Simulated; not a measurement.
CdTe, buckled honeycomb layer, relaxed and computed with two functionals (plane waves, PAW).

```
functional  a (Å)  thickness (Å)  gap (eV)  IP (eV)
----------  -----  -------------  --------  -------
PBE         4.718           0.49      1.21     5.12
r²SCAN+D4       ?              ?         ?        ?
```

Task: Complete the blanks.

Result: 
- r²SCAN+D4, a (Å): 4.684
- r²SCAN+D4, thickness (Å): 0.41
- r²SCAN+D4, gap (eV): 1.68
- r²SCAN+D4, IP (eV): 5.33

All cells were relaxed under the symmetry of their starts (and spin orders); stability against distortions was not tested throughout. Spin–orbit coupling is left out wherever it is not named. Constructed layers (a layer type filled with these elements): CdTe, buckled honeycomb layer; CdTe, buckled honeycomb layer.

Potentials: the later of the program's two PAW sets.

The program is a plane-wave DFT code.
